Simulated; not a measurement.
## Relaxation of Pa3Al, step by step

The computed numbers are results of LDA, scalar-relativistic (collinear spin) in a plane-wave PAW code at 420 eV, Γ-centred 6×6×6 mesh, 0.05 eV Gaussian smearing. The datasets are the program's generated set soft_2.

The chain of runs began from a structure of the Materials Project database, expanded in volume; all values here are this work's own. Such entries can be computed or ordered models and not known phases.

```yaml
crystal:
  lattice:
    - [-2.3108019634, 2.3108019634, 4.604269203]
    - [2.3108019634, -2.3108019634, 4.604269203]
    - [2.3108019634, 2.3108019634, -4.604269203]
  atoms:
    - { symbol: Al, position: [0.0, 0.0, 0.0] }
    - { symbol: Pa, position: [0.75, 0.25, 0.5], spin: 0.05 }
    - { symbol: Pa, position: [0.25, 0.75, 0.5], spin: 0.05 }
    - { symbol: Pa, position: [0.5, 0.5, 0.0], spin: 0.05 }
basis:
  ecutwfc: 420
  ecutrho_ratio: 4
kpoints:
  mp_grid: { grid: [6, 6, 6] }
hamiltonian:
  xc: lda
scf:
  occupations: { method: gaussian, width: 0.05 }
  lower_state_search: "off"
output:
  forces: true
  stress: true
  eigenvalues: true
  populations: true
magnetization:
  spin_polarized: true
relax:
  f_tol: 0.04
  max_steps: 40
  cell: { stress_tol: 0.4, fix: [volume] }
checkpoint:
  read: start.run
```

Launched as:
```sh
dft run input.yaml --threads 4 --pin off --max-ram 4096MiB --backend cpu --events-out ev --progress --plain --runs-dir out
```

Positions (Å) and forces (eV/Å) at the first step:

```xyz
4
Lattice="-2.311 2.311 4.604 2.311 -2.311 4.604 2.311 2.311 -4.604" Properties=species:S:1:pos:R:3:forces:R:3 pbc="T T T"
Al    0.000    0.000    0.000    0.000    0.000    0.000
Pa    0.000    2.311    2.302    0.000    0.000    0.000
Pa    2.311    0.000    2.302    0.000    0.000    0.000
Pa    0.000    0.000    4.604    0.000    0.000    0.000
```

Problem. Where does the relaxation end?

Solution. After 3 further evaluations the energy is 2.0 meV/atom lower and the largest force component 0.000 eV/Å; space group I4/mmm. The volume was held, and the pressure there is -11.3 GPa, so this isn't the equilibrium cell.
```xyz
4
Lattice="-2.296 2.296 4.665 2.296 -2.296 4.665 2.296 2.296 -4.665" Properties=species:S:1:pos:R:3 pbc="T T T"
Al    0.000    0.000    0.000
Pa    0.000    2.296    2.332
Pa    2.296    0.000    2.332
Pa    0.000    0.000    4.665
```

The course:

```tsv
step	E − E(end) (meV/atom)	largest force component (eV/Å)	P (GPa)	a (Å)	b (Å)	c (Å)	accepted
1	2.01	0.000	-11.38	5.646	5.646	5.646	yes
2	0.24	0.000	-11.20	5.699	5.699	5.699	yes
3	0.00	0.000	-11.26	5.683	5.683	5.683	yes
4	0.00	0.000	-11.26	5.683	5.683	5.683	yes
```

Late in the path the plane-wave basis is renewed for the changed cell, which shifts energy and pressure at the same geometry (Pulay error), so rows before the renewal hold an offset.

The run read the state of its open shells from an earlier run, which isn't shown.

Step 3 in full:

```xyz
4
Lattice="-2.296 2.296 4.665 2.296 -2.296 4.665 2.296 2.296 -4.665" Properties=species:S:1:pos:R:3:forces:R:3 pbc="T T T"
Al    0.000    0.000    0.000    0.000    0.000    0.000
Pa    0.000    2.296    2.332    0.000    0.000    0.000
Pa    2.296    0.000    2.332    0.000    0.000    0.000
Pa    0.000    0.000    4.665    0.000    0.000    0.000
```

Spin–orbit coupling, which matters for such heavy elements, is left out. The starting moments died out; a magnetic state reached from other starts isn't excluded. The k-mesh is coarse, so small energy differences aren't converged.

Cost: of two timed runs behind this (inputs of 4 atoms), the shorter took 27 s of wall time and the longer 1.8 min, on 4 threads (processor not recorded). For example: LDA fixed-volume relaxation, 27 s. The program was a development build.
